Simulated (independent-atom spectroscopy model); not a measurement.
X-ray fluorescence of ReH₈N₂Cl₆

Material: ReH₈N₂Cl₆, density 2.875 g/cm³ (from a DFT-relaxed cell). Calculated with the Sherman equation for a thick sample under monochromatic light: primary fluorescence only, ideal detector. Only a fixed set of main lines is modelled (Kα, Kβ; from Sc Lℓ, Lη, Lα, Lβ1-4,6,15, Lγ1-3; from Gd Mα and Mβ, which are rough), and Siegbahn partners within 80 eV are merged at their weighted mean. Lines under 1 keV or 0.3 % are left out.

Conditions: 15 keV photons, incidence 45°, take-off 45° from the surface.

```csv
energy (keV),assignment,relative intensity,depth (μm)
1.837,"Re Mα1,2",4.8,2.7
1.901,Re Mβ,1.2,2.1
2.622,"Cl Kα1,2",2.5,2.0
7.604,Re Lℓ,3.8,11
8.646,"Re Lα1,2",100.0,14
9.027,Re Lη,1.8,15
9.845,Re Lβ4,8.0,17
9.910,Re Lβ6,1.4,17
10.010,Re Lβ1,78.8,17
10.159,Re Lβ3,10.3,18
10.274,"Re Lβ2,15",22.9,18
11.685,Re Lγ1,13.1,15
12.050,"Re Lγ2,3",3.7,14
```

The depth is the 1/e sampling depth of each line in this geometry.

No peak is listed for H, N: its lines are not excited, lie outside the range or fall under the cut.
